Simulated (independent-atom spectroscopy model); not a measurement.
## X-ray fluorescence of Ba₂HfO₄

Material: Ba₂HfO₄, density 7.32 g/cm³ (from a DFT-relaxed cell). Calculated with the Sherman equation for a thick sample under monochromatic light: primary fluorescence only, ideal detector. Only a fixed set of main lines is modelled (Kα, Kβ; from Sc Lℓ, Lη, Lα, Lβ1-4,6,15, Lγ1-3; from Gd Mα and Mβ, which are rough), and Siegbahn partners within 80 eV are merged at their weighted mean. Lines under 1 keV or 0.3 % are left out.

Conditions: 40 keV photons, incidence 45°, take-off 45° from the surface.

| energy (keV) | assignment | relative intensity | depth (μm) |
| --- | --- | --- | --- |
| 4.465 | Ba Lα1,2 | 0.72 | 2.3 |
| 4.827 | Ba Lβ1 | 0.46 | 2.7 |
| 7.893 | Hf Lα1,2 | 0.47 | 3.8 |
| 9.023 | Hf Lβ1 | 0.44 | 5.2 |
| 31.817 | Ba Kα2 | 53.5 | 36 |
| 32.194 | Ba Kα1 | 100.0 | 36 |
| 36.353 | Ba Kβ1,3 | 32.9 | 40 |
| 37.257 | Ba Kβ2 | 7.2 | 41 |

The depth is the 1/e sampling depth of each line in this geometry.

Question: How do the shares of the listed intensity compare with the atomic fractions?

Answer: Ba: 99.5 % of the intensity, 28.6 % of the atoms; Hf: 0.5 % of the intensity, 14.3 % of the atoms. Excitation, fluorescence yield and absorption in the matrix differ from line to line. No peak is listed for O (not excited, outside the range or under the cut).
